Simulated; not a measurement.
V2OSeTe:
```
CELL_PARAMETERS angstrom
      3.92906     0.00000     0.00000
      0.00000     3.92906     0.00000
      0.00000     0.00000    34.00000
ATOMIC_POSITIONS crystal
  O  0.00000 0.00000 0.49337
  V  0.50000 0.00000 0.49574
  V  0.00000 0.50000 0.49574
  Te 0.50000 0.50000 0.55385
  Se 0.50000 0.50000 0.44615
```
The run is spin-polarised; directions of the spins, atom by atom: 0 ↑ ↓ 0 0.
Free-standing layer in the xy plane with vacuum along z and no interaction between images.

Relaxed with r²SCAN+D4. Special points in fractions of this cell's reciprocal vectors: M (0.500, 0.500, 0.000); Γ (0.000, 0.000, 0.000); X (0.000, 0.500, 0.000).

Task: List the band energies nearest the Fermi level at these points for the unnamed program at the r²SCAN+D4 level (PAW).

Result: In eV from the Fermi level; about four levels below and three above (degenerate sets whole), none deeper than 8.9 eV; points with the same levels are listed once.

```csv
k,below,above
M ↑,-2.75 -2.36 -1.14 -0.41,0.91 1.42 2.32
Γ ↑,-1.60 -0.85 -0.77 -0.76,0.43 1.02 1.60
X ↑,-2.13 -1.84 -0.88 -0.50,0.60 1.56 1.60
X ↓,-2.29 -1.97 -1.36 -0.94,0.11 1.01 1.04
```

Space group P4mm (V2Se2O-type). The layer was typed in or built on a layer type; whether it exists free-standing was not checked. Symmetry was held in the r²SCAN+D4 relaxation, as lowered by the spin order; its stability against distortions is not shown here. Magnetic state: antiferromagnetic, chosen from 3 collinear starts compared on coarse meshes (ties went to the first, and starts can fall back to one state), not a proven ground state. Other orbital occupations within this spin state were not tried. No Hubbard U is applied. The compound may be a true metal, but semilocal functionals without U, or a wrong spin order, can also close a gap. Point labels and valley counts follow the cell and symmetry of the run, lower than the named group. Scalar-relativistic: spin–orbit coupling is off unless named, which matters more the heavier the elements.

Potentials: the later of the program's two PAW sets.
